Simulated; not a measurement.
The relaxed structure here is a generated cell of CdS: the first start was made by placing the elements on the sites of a structure type, and the end was not matched to a known phase here, so it may be hypothetical. Known forms of CdS include space group No. 186, 216.

The end point of a relaxation of CdS. Computed with PBE (plane waves to 420 eV, PAW, scalar-relativistic).

```
CELL_PARAMETERS angstrom
      2.12502     1.22688     7.00983
     -2.12502     1.22688     7.00983
      0.00000    -2.45376     7.00983
ATOMIC_POSITIONS crystal
  Cd 0.29634 0.29634 0.29634
  S  0.82651 0.82651 0.82651
  S  0.17349 0.17349 0.17349
  Cd 0.70366 0.70366 0.70366
```

Task: Find the space group and the Wyckoff positions (tolerance 0.01 Å).

Result: Space group R-3m, hexagonal axes (No. 166); a = 4.250 Å, b = 4.250 Å, c = 21.029 Å, α = 90.00°, β = 90.00°, γ = 120.00°

```
atom  site  symmetry       x       y       z
----  ----  --------  ------  ------  ------
Cd      6c        3m  0.0000  0.0000  0.2963
S       6c        3m  0.0000  0.0000  0.1735
```

Task: Give the shortest distances between elements (the closest pairs, up to four, under 3.6 Å).

Result: S–S 2.47 Å; Cd–S 2.58 Å; Cd–Cd 2.91 Å.

```yaml
volume_per_atom: 27.41 Å³
band_gap: zero (metallic)
Density of states at the Fermi level: about 0.85 states/eV/atom (0.05 eV Fermi–Dirac broadening, 13×13×13 k-mesh)
```

No spin polarisation in the result.

The run could not lose the symmetry of its start, so the end can be a saddle point.

It was reached from a disturbed copy of a F-43m (No. 216) cell (zinc blende type), against which it lies +0.98 eV/atom.
